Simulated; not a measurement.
Relaxed Mg₂Si (antifluorite type, space group Fm-3m):

```
CELL_PARAMETERS angstrom
      0.00000     3.18242     3.18242
      3.18242     0.00000     3.18242
      3.18242     3.18242     0.00000
ATOMIC_POSITIONS crystal
  Si 0.00000 0.00000 0.00000
  Mg 0.25000 0.25000 0.25000
  Mg 0.75000 0.75000 0.75000
```

In this cell atom 1 (Si, nearest neighbour Mg at 2.756 Å; its periodic images, 4.5 Å or more away, move with it) is moved by s along Cartesian [110], unit vector (0.707, 0.707, 0.000); all other atoms and the cell stay fixed.

Computed with PBE (plane waves to 420 eV, PAW, scalar-relativistic). k mesh 7×7×7 (Γ-centred), Fermi-Dirac smearing 0.05 eV. Energies are smeared free energies. F∥ is the force on the atom along that direction. Mg2Si was relaxed with its symmetry unable to fall. ΔE is measured from the undisplaced structure.

**Question.** Give the computed ΔE (meV/cell) and F∥ (eV/Å) at s (Å) = -0.440, -0.220, -0.110, 0.110, 0.550.

**Answer.** 
```csv
s (Å),ΔE (meV/cell),F∥ (eV/Å)
-0.440,528,2.654
-0.220,121,1.136
-0.110,30,0.543
0.110,30,-0.543
0.550,873,-3.646
```

(A displaced cell: forces are minus the slopes of the energy, force constants its curvatures, and phonons follow from these.)
